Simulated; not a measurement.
## Computed frozen-phonon scan: Ga2Se3 (space group Cc)

Relaxed Ga2Se3 (space group Cc):

```
CELL_PARAMETERS angstrom
      3.28253    -5.73626     0.00000
      3.28253     5.73626     0.00000
     -2.13731     0.00000     6.20920
ATOMIC_POSITIONS crystal
  Ga 0.78124 0.27754 0.50478
  Ga 0.27754 0.78124 0.00478
  Ga 0.41508 0.58658 0.50127
  Ga 0.58658 0.41508 0.00127
  Se 0.59637 0.75273 0.89026
  Se 0.75273 0.59637 0.39026
  Se 0.04649 0.20753 0.35694
  Se 0.20753 0.04649 0.85694
  Se 0.37355 0.90334 0.39435
  Se 0.90334 0.37355 0.89435
```

The atoms are displaced by Q × the pattern below (from a DFPT mode at Γ, largest move 1; Q in Å), at fixed cell.

```csv
atom,x,y,z
Ga1,-0.083,-0.069,-0.895
Ga2,0.083,-0.069,0.895
Ga3,-0.211,-0.044,0.660
Ga4,0.211,-0.044,-0.660
Se5,0.457,0.078,0.551
Se6,-0.457,0.078,-0.551
Se7,0.132,-0.250,-0.263
Se8,-0.132,-0.250,0.263
Se9,-0.558,0.272,0.784
Se10,0.558,0.272,-0.784
```

Calculation: LDA (plane waves to 420 eV, PAW, scalar-relativistic). k mesh 6×6×6 (Γ-centred), Fermi-Dirac smearing 0.05 eV. Energies are smeared free energies. Stress and pressure are positive under compression. Ga2Se3 was relaxed with its symmetry unable to fall. ΔE is measured from the undisplaced structure.

```
Q (Å)   ΔE (meV/cell)  −dE/dQ from forces (eV/Å)  P (GPa)
------  -------------  -------------------------  -------
-0.280            508                      3.594    -0.44
-0.233            353                      3.014    -0.32
-0.187            227                      2.422    -0.21
-0.140            128                      1.821    -0.12
-0.093             57                      1.215    -0.05
-0.047             14                      0.608    -0.01
0.000               0                      0.000     0.00
0.047              14                     -0.608    -0.01
0.093              57                     -1.215    -0.05
0.140             128                     -1.821    -0.12
0.187             227                     -2.422    -0.21
0.233             353                     -3.014    -0.32
0.280             508                     -3.594    -0.44
```

Key numbers:

* **Energy at Q = 0.280 Å**: 508 meV/cell
* **Space group of the distorted cell**: P1 (No. 1), lowered from Cc
* **Symmetry of the curve**: even: the same for both signs
* **Shape of the curve**: a single well with its minimum at or next to zero displacement
* **Harmonic wavenumber from the curvature (finite differences)**: 89 cm⁻¹

The 13 points together took very roughly 50 core-minutes.

(For displaced atoms, the force is minus the slope of the energy, and its curvature is a force constant, which sets phonon frequencies.)
